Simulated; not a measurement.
The cell whose phonons are given is a generated cell of PtSe2: the first start was made by placing the elements on the sites of a structure type, and the end was not matched to a known phase here, so it may be hypothetical. Known forms of PtSe2 include space group No. 164.

Phonons of a relaxed structure of PtSe$_{2}$ by density-functional perturbation theory (low response-accuracy setting, no LO–TO term) at Γ and zone-boundary points with q components 0 or ½ of the primitive reciprocal vectors. All values below come from PBE (plane waves to 420 eV, PAW, scalar-relativistic). Γ-centred k-mesh 8×6×10, Fermi–Dirac smearing 0.05 eV. The values are rounded to 5 cm⁻¹; in metals and narrow-gap cells they move by 10 % and more with mesh and smearing.

```xyz
6
Lattice="5.4776 0.0000 0.0000 0.0000 5.9881 0.0000 0.0000 0.0000 3.9126" Properties=species:S:1:pos:R:3 pbc="T T T"
Pt     2.7388     2.9940     1.9563
Pt     0.0000     0.0000     0.0000
Se     4.0158     5.2485     1.9563
Se     1.2770     3.7337     0.0000
Se     4.2006     2.2544     0.0000
Se     1.4618     0.7396     1.9563
```

Space group Pnnm (No. 58), AFLOW prototype AB2_oP6_58_a_g (C18, as in FeS2).

```json
[
 {"q": "Γ", "wavenumbers (cm⁻¹; i marks imaginary)": "0 (×3), 70 (×2), 80, 115, 140, 145 (×2), 150, 155, 160, 175, 190, 195, 200 (×2)"},
 {"q": "X (½, 0, 0)", "wavenumbers (cm⁻¹; i marks imaginary)": "30 (×2), 35 (×2), 65 (×2), 115 (×2), 140 (×2), 155 (×2), 175 (×2), 190 (×2), 205 (×2)"},
 {"q": "Y (0, ½, 0)", "wavenumbers (cm⁻¹; i marks imaginary)": "35 (×2), 45 (×2), 75 (×2), 125 (×2), 140 (×2), 155 (×2), 175 (×2), 190 (×2), 195 (×2)"},
 {"q": "S (½, ½, 0)", "wavenumbers (cm⁻¹; i marks imaginary)": "35 (×2), 50 (×2), 90 (×2), 100 (×2), 145 (×2), 150 (×2), 185 (×2), 190 (×2), 195 (×2)"}
]
```

Task: What do these wavenumbers say about the structure?

Result: No instability shows at these points (nothing beyond 15i cm⁻¹, the threshold used here). Other wavevectors were not sampled, so this does not prove stability.

No spin polarisation in the result.
